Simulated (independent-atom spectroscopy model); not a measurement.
**Electron backscattering and penetration of ErAl₇Fe₅**

Material: ErAl₇Fe₅, density 5.628 g/cm³ (from a DFT-relaxed cell). Monte Carlo simulation with 6000 electron tracks, free-atom Dirac elastic cross sections and the Joy-Luo stopping power; no straggling, secondaries or channelling.

Beam tilt 45° from the normal.

```tsv
beam (keV)	backscatter coefficient	mean exit energy / beam energy	depth holding 99 % of tracks (nm)	median deposition depth (nm)	radius holding 90 % of exits (nm)
3	0.38	0.70	74	20	45
10	0.41	0.73	490	140	300
25	0.40	0.74	2200	650	1400
```

Run: 1.2 s of CPU time on 1 thread of Intel(R) Xeon(R) Processor @ 2.60GHz (shared host), peak memory 0.87 GiB.
